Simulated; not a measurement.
## NaFeO2-type KCmS2

Level of theory: DFT, PBE+U (U_eff = 4 eV on Cm 5f), scalar-relativistic, collinear spin; plane waves to 420 eV with PAW datasets, 6×6×6 k-mesh, Gaussian smearing of 0.05 eV. The datasets are the program's generated set soft_2.

```
CELL_PARAMETERS angstrom
2.07804 1.19976 7.38831
-2.07804 1.19976 7.38831
0.00000 -2.39951 7.38831
ATOMIC_POSITIONS crystal
K 0.50000 0.50000 0.50000
Cm 0.00000 0.00000 0.00000
S 0.26471 0.26471 0.26471
S 0.73529 0.73529 0.73529
```

The cell came from substitution into a structure type; whether the compound takes it is for experiment to say.

Starting moments: Cm 7.4 μB on each such atom, all parallel.

The open shells were started in several ways at this geometry:
- carried from the relaxation
- from atoms, symmetry kept, no search for lower states
- from atoms, default search
- typed occupation matrices (real harmonics drawn at random), symmetry off
- typed occupation matrices (random orbitals), symmetry off
- from atoms, wider search

Problem. Do they end in different states?

Solution. No. All 6 end within 0.5 meV/atom, with a gap of 1.81 eV, spin moments Cm 6.76 μB and occupations Cm2 up: 1.00 1.00 1.00 1.00 1.00 1.00 1.00; Cm2 down: 0.00 0.01 0.01 0.01 0.02 0.02 0.03.

For elements this heavy, spin–orbit coupling would shift levels and gaps; it isn't included here. Site moments are of spin, integrated over atomic spheres.

Cost: 7 of the runs behind this (inputs of 4 atoms) needed 18 s to 1.9 min of wall time each (median 21 s), on 2 threads (processor not recorded). Of these: PBE+U fixed-volume relaxation, 19 s; PBE+U single point (5 runs), 18 s to 1.9 min each. Each time covers all that its run computed. The program was a development build.
